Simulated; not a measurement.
## Structure search for ZrVSe2

These are results of DFT PBE, scalar-relativistic, plane waves, PAW, not measurements. All cells share a 420 eV cutoff and Γ-centred k meshes spaced at most about 0.3 Å⁻¹ (about 0.25 or finer for metals, 2π included). Spin is collinear.

Energies over the elements count from the elements' standard structures at the same level, with no fitted energy shifts.

All energies are static (0 K, no zero-point motion). Larger cells and other orderings weren't all tried, so the list isn't exhaustive. Weakly bound directions are ill-defined at this level, which has no dispersion term (P-6m2), and this can change margins and order among such cells. No Hubbard U is applied to the 3d shell of V. The reference form of Se is held partly by dispersion forces, which this level lacks. Another magnetic order may lie lower.

Invented guesses were relaxed alike, and ends that match in structure, energy and magnetic state were merged. ΔE counts from the first row. Coordination counts Se atoms around V and Zr (those within 1.25 times the shortest such distance or 1.15 times the sum of covalent radii, 1.27 where that leaves under three). The ends were matched against large subsets of the Crystallography Open Database and the Materials Project, so a missing match doesn't prove that a structure is unreported.

```csv
#,reached from,type and space group,atoms,Å³/atom,coordination,ΔE (meV/atom),gap on mesh (eV),moments,in databases
1,"a relaxed cell, shaken at random and relaxed again",Imm2 (No. 44),4,18.4,"Zr 6, V 6",0,0.00,"parallel, 1.2 μB",no match
2,random cell,P4/mmm (No. 123),4,19.9,"Zr 6, V 6",173,0.00,"parallel, 2.5 μB, with smaller opposite ones on Zr",no match
3,CrCoPt2 type (P4/mmm),P4/mmm (No. 123),4,17.4,"Zr 8, V 8",185,0.00,"parallel, 1.7 μB",no match
4,CaFeO2 type (P4/mmm),P4/mmm (No. 123),4,19.4,"Zr 8, V 4",370,0.00,"parallel, 1.2 μB",no match
5,random cell,P-6m2 (No. 187),4,38.2,"Zr 6, V 2",1081,0.00,"parallel, 0.5 μB",no match
```

The lowest: Space group Imm2 (No. 44), orthorhombic, a = 3.525 Å, b = 6.953 Å, c = 6.001 Å. Zr is surrounded by 6 Se at 2.66–2.68 Å, 6 V at 3.40–3.56 Å and 2 Zr at 3.52 Å; around V lie 6 Se at 2.65–2.66 Å, 6 Zr at 3.40–3.56 Å and 2 V at 3.52 Å; Se has 3 V at 2.65–2.66 Å and 3 Zr at 2.66–2.68 Å. Its energy over the elements is −0.86 eV/atom. Whether it is stable depends on the other phases of the system, which aren't compared here. An observed structure of this formula, if there is one, may be missing.

```cif
data_structure
_symmetry_space_group_name_H-M 'P 1'
_symmetry_Int_Tables_number 1
_cell_length_a 4.9189
_cell_length_b 4.9189
_cell_length_c 4.9189
_cell_angle_alpha 138.011
_cell_angle_beta 90.057
_cell_angle_gamma 104.817
_cell_volume 73.54
loop_
_atom_site_label
_atom_site_type_symbol
_atom_site_fract_x
_atom_site_fract_y
_atom_site_fract_z
_atom_site_occupancy
Zr1 Zr 0.44966 0.94966 0.50000 1
V1 V 0.96582 0.96582 0.00000 1
Se1 Se 0.03576 0.29237 0.74339 1
Se2 Se 0.54897 0.29237 0.25661 1
```

The second: Space group P4/mmm (No. 123), tetragonal, a = 3.836 Å, c = 5.404 Å. Zr is surrounded by 6 Se at 2.70–2.71 Å; V is surrounded by 6 Se at 2.70–2.71 Å; Se on its first site is surrounded by 2 V at 2.70 Å and 4 Zr at 2.71 Å; Se on its second site has 2 Zr at 2.70 Å and 4 V at 2.71 Å. Counting Se atoms around V and Zr, the first and the second both have Zr 6, V 6. Shaken at random and relaxed again, row 4 falls into row 1, 0.37 eV/atom lower, so it is a saddle point or a shallow minimum. Cells without such a test can be saddle points.

```cif
data_structure
_symmetry_space_group_name_H-M 'P4/mmm'
_symmetry_Int_Tables_number 123
_cell_length_a 3.8356
_cell_length_b 3.8356
_cell_length_c 5.4039
_cell_angle_alpha 90.000
_cell_angle_beta 90.000
_cell_angle_gamma 90.000
_cell_volume 79.50
loop_
_atom_site_label
_atom_site_type_symbol
_atom_site_symmetry_multiplicity
_atom_site_Wyckoff_symbol
_atom_site_fract_x
_atom_site_fract_y
_atom_site_fract_z
_atom_site_occupancy
Zr1 Zr 1 b 0.00000 0.00000 0.50000 1
V1 V 1 c 0.50000 0.50000 0.00000 1
Se1 Se 1 d 0.50000 0.50000 0.50000 1
Se2 Se 1 a 0.00000 0.00000 0.00000 1
```

Some candidate types were left out of the draw beforehand, so a known form may be missing.
